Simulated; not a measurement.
## Data sheet: MgAl₃N₃O (DFT)

MgAl3N3O:
```cif
data_Al3MgN3O
_chemical_formula_sum 'Mg1 Al3 O1 N3'
_space_group_name_H-M_alt 'Pm'
_space_group_IT_number 6
_space_group_name_Hall 'P -2y'
_cell_length_a 5.08577
_cell_length_b 3.17210
_cell_length_c 5.53082
_cell_angle_alpha 90.000
_cell_angle_beta 90.104
_cell_angle_gamma 90.000
loop_
_atom_site_label
_atom_site_type_symbol
_atom_site_symmetry_multiplicity
_atom_site_Wyckoff_symbol
_atom_site_fract_x
_atom_site_fract_y
_atom_site_fract_z
_atom_site_occupancy
Mg1 Mg 1 a 0.48908 0.00000 0.33398 1
Al1 Al 1 b 0.01592 0.50000 0.15361 1
O1 O 1 a 0.90537 0.00000 0.33416 1
N1 N 1 b 0.37033 0.50000 0.15067 1
Al2 Al 1 b 0.48657 0.50000 0.83590 1
Al3 Al 1 a 0.00803 0.00000 0.67860 1
N2 N 1 b 0.87213 0.50000 0.83116 1
N3 N 1 a 0.37257 0.00000 0.68191 1
```

Space group Pm (No. 6); conventional cell a = 5.086 Å, b = 3.172 Å, c = 5.531 Å, α = γ = 90.00°, β = 90.10°.

Method: DFT-PBE with PAW potentials. Geometry: relaxed at this level of theory. Other levels are named where they apply.

### Cell and energy

- Volume per atom = 11.15 Å³
- Density = 3.04 g/cm³
- Formation energy from the elements (no fitted shifts) = -1500 meV/atom

### Electronic structure

- Band gap = 1.77 eV (direct)
- Valence-band maximum = at Γ
- Conduction-band minimum = at Γ
- Electron effective mass = 0.28, 0.28, 0.29 mₑ (principal values)
- Hole effective mass = 0.36, 7.6, 22 mₑ (principal values)

### Mechanics

- Bulk modulus (Birch–Murnaghan fit): 1570 kbar
- Pressure derivative B′: 4.1

The start of the workflow was typed in or built on a structure type; neither database checked (COD, Materials Project) lists it. Its standing as an ambient phase is unchecked. The PBE relaxation kept the symmetry of its start; whether a distortion lowers the energy is not shown. The references are the lowest solids computed at this level, not always the standard phases (solids in place of the gases).

Potentials: the earlier of the program's two PAW sets.
